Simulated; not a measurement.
**Property card for CuI**

CuI:
```xyz
6
Lattice="4.1615 0.0000 0.0000 -2.0807 3.6039 0.0000 0.0000 0.0000 9.5133" Properties=species:S:1:pos:R:3 pbc="T T T"
Cu     2.0801     0.0000     3.1711
Cu    -1.0401     1.8014     6.3422
Cu     1.0407     1.8025     0.0000
I      2.0806     0.0000     7.9277
I     -1.0403     1.8019     1.5855
I      1.0404     1.8021     4.7566
```

Space group P6_422 (No. 181); conventional cell a = 4.161 Å, b = 4.161 Å, c = 9.513 Å, α = 90.00°, β = 90.00°, γ = 120.00°.

Method: PBEsol (plane waves, PAW). Geometry: relaxed at this level of theory. Other levels are named where they apply.

### Cell and energy

| Quantity | Value |
|---|---|
| Volume per atom | 23.78 Å³ |
| Density | 6.65 g/cm³ |
| Formation energy from the elements (no fitted shifts) | -0.012 eV/atom |

### Electronic structure

| Item | Value |
|---|---|
| Band gap | 0.65 eV (indirect) |
| Valence-band maximum | at A |
| Conduction-band minimum | at Γ |
| Smallest direct gap on the standard path | 1.15 eV |
| Electron effective mass | 0.12, 0.14, 0.14 mₑ (principal values) |
| Hole effective mass | 0.34, 0.34, 0.61 mₑ (principal values) |

### Magnetism

| Property | Value |
|---|---|
| Magnetic order | non-magnetic (starting moments vanished) |

### Dielectric response

| Item | Result |
|---|---|
| Electronic dielectric constant ε∞ (DFPT) | 8.09 (xx = yy), 9.44 (zz) |
| Born charges (a third of the trace) | Cu +1.10, I -1.10 e |

The start of the workflow was typed in or built on a structure type; neither database checked (COD, Materials Project) lists it. It is not the phase usual at ambient conditions (space group No. 216). The PBEsol relaxation kept the symmetry of its start; whether a distortion lowers the energy is not shown. The workflow began spin-polarised and lost its moments. Point labels and valley counts follow the cell and symmetry of the run, lower than the named group. The references are the lowest solids computed at this level, not always the standard phases. Spin–orbit coupling is left out wherever it is not named.

Potentials: the earlier of the program's two PAW sets. The files were generated under PBE; for other functionals the program regenerates the frozen cores, and for LDA and PBEsol the local potential too.
